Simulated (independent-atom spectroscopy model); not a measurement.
**Photoelectron survey of FeSiCu₂S₄**

Material: FeSiCu₂S₄, density 3.893 g/cm³ (from a DFT-relaxed cell). Peak areas are calculated for a homogeneous solid (computed cross sections, dipole angular factors, TPP-2M paths, tabulated binding energies of the elements, no chemical shifts). The TPP-2M gap parameter is set to 0, which shortens the paths if the solid is an insulator. At this photon energy non-dipole terms are ignored and TPP-2M is extrapolated. Listed are full shells bound by more than 14 eV, with kinetic energy above 150 eV and area above 1 % of the strongest (a doublet is listed only if both partners pass the cuts on binding and kinetic energy, and then whole if its stronger partner passes 1 %); Auger lines and the 2s levels of N, O and F are left out, and shallow levels are bands in real solids.

Conditions: photon energy 9251.7 eV, 90° between source and analyser.

```tsv
binding energy (eV)	assignment	relative intensity
75.1	Cu 3p3/2	1.9
77.3	Cu 3p1/2	1.0
91.3	Fe 3s	1.9
122.5	Cu 3s	5.4
149.7	Si 2s	1.2
230.9	S 2s	8.5
706.8	Fe 2p3/2	3.8
719.9	Fe 2p1/2	2.1
844.6	Fe 2s	12.2
932.7	Cu 2p3/2	13.8
952.3	Cu 2p1/2	7.6
1096.7	Cu 2s	34.0
1839.0	Si 1s	16.0
2472.0	S 1s	100.0
7112.0	Fe 1s	54.4
8979.0	Cu 1s	34.3
```
